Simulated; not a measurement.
The relaxed structure here is a generated cell of BP: the first start was made by a random draw of sites in a space group, and the end was not matched to a known phase here, so it may be hypothetical. Known forms of BP include space group No. 216.

One stationary structure of BP. Method: PBE (plane waves to 420 eV, PAW, scalar-relativistic).

```cif
data_B3P3
_chemical_formula_sum 'B3 P3'
_space_group_name_H-M_alt 'P 1'
_space_group_IT_number 1
_cell_length_a 4.06762
_cell_length_b 4.06762
_cell_length_c 4.06762
_cell_angle_alpha 93.512
_cell_angle_beta 93.512
_cell_angle_gamma 93.512
loop_
_space_group_symop_operation_xyz
  'x, y, z'
loop_
_atom_site_label
_atom_site_type_symbol
_atom_site_fract_x
_atom_site_fract_y
_atom_site_fract_z
_atom_site_occupancy
B1 B 0.00000 0.00000 0.50000 1
B2 B 0.50000 0.00000 0.00000 1
B3 B 0.00000 0.50000 0.00000 1
P1 P 0.50000 0.50000 0.00000 1
P2 P 0.00000 0.50000 0.50000 1
P3 P 0.50000 0.00000 0.50000 1
```

Q: Determine the symmetry and give the standard cell with its independent sites.

A: Space group R-3m, hexagonal axes (No. 166); a = b = 5.926 Å, c = 6.600 Å, α = β = 90.00°, γ = 120.00°

```tsv
atom	site	symmetry	x	y	z
B	9d	.2/m	0.5000	0.5000	0.5000
P	9e	.2/m	0.0000	0.5000	0.0000
```

Q: Give the shortest distances between elements (the closest pairs, up to four, under 3.6 Å).

A: B–P 2.03 Å; B–B 2.79 Å; P–P 2.79 Å.

- Volume per atom = 11.15 Å³
- Density = 3.11 g/cm³
- Band gap = no gap (metallic)
- Density of states at the Fermi level = about 0.42 states/eV/atom (0.05 eV Fermi–Dirac broadening, 12×12×12 k-mesh)

No spin polarisation in the result.

The run could not lower the symmetry of its start; a shaken copy of this end point relaxes with PBE to P1 (No. 1), 0.82 eV/atom lower.
